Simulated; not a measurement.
Data:

CdIn2S4:
```cif
data_Cd2In4S8
_chemical_formula_sum 'Cd2 In4 S8'
_space_group_name_H-M_alt 'P 1'
_space_group_IT_number 1
_cell_length_a 7.67168
_cell_length_b 7.67168
_cell_length_c 7.67168
_cell_angle_alpha 60.000
_cell_angle_beta 60.000
_cell_angle_gamma 60.000
loop_
_space_group_symop_operation_xyz
  'x, y, z'
loop_
_atom_site_label
_atom_site_type_symbol
_atom_site_fract_x
_atom_site_fract_y
_atom_site_fract_z
_atom_site_occupancy
Cd1 Cd 0.50000 0.50000 0.50000 1
Cd2 Cd 0.75000 0.75000 0.75000 1
In1 In 0.12500 0.12500 0.12500 1
In2 In 0.62500 0.12500 0.12500 1
In3 In 0.12500 0.12500 0.62500 1
In4 In 0.12500 0.62500 0.12500 1
S1 S 0.88427 0.88427 0.88427 1
S2 S 0.90282 0.36573 0.36573 1
S3 S 0.88427 0.88427 0.34718 1
S4 S 0.36573 0.90282 0.36573 1
S5 S 0.34718 0.88427 0.88427 1
S6 S 0.36573 0.36573 0.36573 1
S7 S 0.88427 0.34718 0.88427 1
S8 S 0.36573 0.36573 0.90282 1
```

This is the PBEsol-relaxed structure.

All from PBEsol (plane waves, PAW), unless another level is named. Estimate the Young's modulus.

63.2 GPa.

Predict the elastic constants (relaxed ions, GPa).

C11 = 88.4, C12 = 64.5, C44 = 36.3.

Space group Fd-3m (spinel). The cell was relaxed with PBEsol under the symmetry of its start.

Potentials: the later of the program's two PAW sets.
